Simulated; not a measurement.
In PBE in a plane-wave PAW code, SiRu in the CsCl type structure (Pm-3m) relaxes to a = 2.936 Å. Against the elements it lies at -0.63 eV/atom, with no fitted shifts.

Electronic character: metallic (no gap).

The bulk modulus is 252 GPa.

The workflow started from a Materials Project entry (that database holds measured and hypothetical structures alike); the Crystallography Open Database copy checked does not list it. Its standing as an ambient phase is unchecked. The PBE relaxation kept the symmetry of its start; whether a distortion lowers the energy is not shown. No spin polarisation was allowed. The references are the lowest solids computed at this level, not always the standard phases. Spin–orbit coupling is left out wherever it is not named.

Potentials: the later of the program's two PAW sets.
